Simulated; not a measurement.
BeAlNO in space group P3m1 (No. 156; Al on 1b, Be on 1c, O on 1b, N on 1c), PBE in a plane-wave PAW code, all energies at zero smearing, with the estimated change up to a 700 eV cutoff added, with one set of potentials and settings (totals compare only within such a set). Cell of 4 atoms (1 Al, 1 Be, 1 O, 1 N): -1586.846 eV.

```json
[
 {"element": "Al", "reference phase": "Fm-3m, 1 atoms in the cell", "E (eV/atom)": "-537.5055"},
 {"element": "Be", "reference phase": "P6_3/mmc, 2 atoms in the cell", "E (eV/atom)": "-92.7621"},
 {"element": "O", "reference phase": "C2/m, 4 atoms in the cell, spin-polarised", "E (eV/atom)": "-565.0042"},
 {"element": "N", "reference phase": "Pa-3, 8 atoms in the cell", "E (eV/atom)": "-384.0342"}
]
```

Formation energy per atom, worked out: (-1586.846 − 1×(-537.5055) − 1×(-92.7621) − 1×(-565.0042) − 1×(-384.0342))/4 = -1.885 eV/atom (-182 kJ per mol of atoms), at 0 K, without zero-point energy or fitted corrections.

The start of the workflow was typed in or built on a structure type; neither database checked (COD, Materials Project) lists it. Whether it is the stable phase at ambient conditions was not checked. Symmetry was held in the PBE relaxation; its stability against distortions is not shown here. The references are the lowest solids computed at this level, not always the standard phases (solids in place of the gases).

Potentials: the earlier of the program's two PAW sets.
